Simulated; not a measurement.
According to DFT-PBE+D3(BJ) with PAW potentials, Ge₂Sb₂Te₅ in the trigonal phase (R-3m; Pearson symbol hR9) relaxes to a = 4.215 Å, c = 51.626 Å. Te on 3a has 6 nearest neighbours from 2.97 Å (octahedral); Ge has 6 nearest neighbours from 2.95 Å (octahedral); Te on 6c has 6 nearest neighbours from 2.95 Å (octahedral); Sb has 6 nearest neighbours from 2.99 Å (octahedral). Against the elements it lies at -0.11 eV/atom, with no fitted shifts.

The Kohn–Sham gap is 0.23 eV (indirect). Electrons at the band edge weigh 0.086, 0.13, 0.57 mₑ (principal values). The hole mass is 0.031, 0.031, 0.24 mₑ (principal values).

The start of the workflow was typed in or built on a structure type; neither database checked (COD, Materials Project) lists it. It is not the phase usual at ambient conditions (space group No. 164). The PBE+D3(BJ) relaxation kept the symmetry of its start; its stability against distortions is not shown here. The references are the lowest solids computed at this level, not always the standard phases. Scalar-relativistic: spin–orbit coupling is off unless named, which matters more the heavier the elements.

Potentials: the earlier of the program's two PAW sets.
